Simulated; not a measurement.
VC:
```xyz
2
Lattice="0.0000 2.0584 2.0584 2.0584 0.0000 2.0584 2.0584 2.0584 0.0000" Properties=species:S:1:pos:R:3 pbc="T T T"
V      0.0000     0.0000     0.0000
C      2.0584     2.0584     2.0584
```

Relaxed with PBEsol. Special points in fractions of this cell's reciprocal vectors: Γ (0.000, 0.000, 0.000); X (0.500, 0.000, 0.500); U (0.625, 0.250, 0.625); K (0.375, 0.375, 0.750); L (0.500, 0.500, 0.500); W (0.500, 0.250, 0.750).

Problem. List the band energies nearest the Fermi level at these points for DFT-PBEsol with PAW potentials.

Solution. In eV from the Fermi level; about four levels below and three above (degenerate sets whole), none deeper than 8.9 eV; … stands for higher levels left out; points with the same levels are listed once.

```
k                          below           above
-  -----------------------------  --------------
Γ  -1.14 -1.14 -1.14 -0.11 -0.11               …
X        -5.09 -3.50 -1.08 -1.08  0.90 1.71 1.71
U              -5.20 -5.04 -3.24  0.02 1.34 2.21
L              -7.78 -4.59 -4.59  1.12 1.12 2.61
W              -4.85 -4.85 -4.28  1.34 1.34 1.72
```

Space group Fm-3m (rock salt). The cell was relaxed with PBEsol under the symmetry of its start; of distortions, only those at the zone centre were tested. The workflow began spin-polarised and lost its moments.

Potentials: the later of the program's two PAW sets.
